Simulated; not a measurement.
A starting guess for SnSe2:

```yaml
crystal:
  lattice:
    - [1.69376, 0.97789, 6.55799]
    - [-1.69376, 0.97789, 6.55799]
    - [0.00000, -1.95579, 6.55799]
  atoms:
    - { symbol: Sn, position: [0.00000, 0.00000, 0.00000] }
    - { symbol: Se, position: [0.75230, 0.75230, 0.75230] }
    - { symbol: Se, position: [0.58100, 0.58100, 0.58100] }
```

Q: What pressure and largest force component does the unnamed program at the LDA level (PAW) find here?

A: 17.6 GPa and 1.76 eV/Å.

Q: Cell and atoms are relaxed under the start's symmetry. What changes?

A: The volume grows by 7.6 % and the energy changes by -332 meV/atom; space group R3m. Structure at the end of this first relaxation, on a coarse k-mesh:
```yaml
crystal:
  lattice:
    - [1.90879, 1.10204, 5.55755]
    - [-1.90879, 1.10204, 5.55755]
    - [0.00000, -2.20408, 5.55755]
  atoms:
    - { symbol: Sn, position: [0.00110, 0.00110, 0.00110] }
    - { symbol: Se, position: [0.76897, 0.76897, 0.76897] }
    - { symbol: Se, position: [0.56323, 0.56323, 0.56323] }
```

The cell is a constructed one: a structure type filled with these elements; neither database checked (COD, Materials Project) lists it. COD files the formula under space group No. 164, 217, so this cell is another polymorph or a model. Whether it is the stable phase at ambient conditions was not checked. The LDA relaxation kept the symmetry of its start; its stability against distortions is not shown here. The start is a stack of separate layers; in the relaxation they move so close together that selenium atoms of neighbouring layers come nearer than van der Waals contact, so the result is no longer a typical weakly bound layered crystal. No dispersion correction was used. Spin–orbit coupling is left out wherever it is not named.

Potentials: the earlier of the program's two PAW sets. The files were generated under PBE; for other functionals the program regenerates the frozen cores, and for LDA and PBEsol the local potential too.
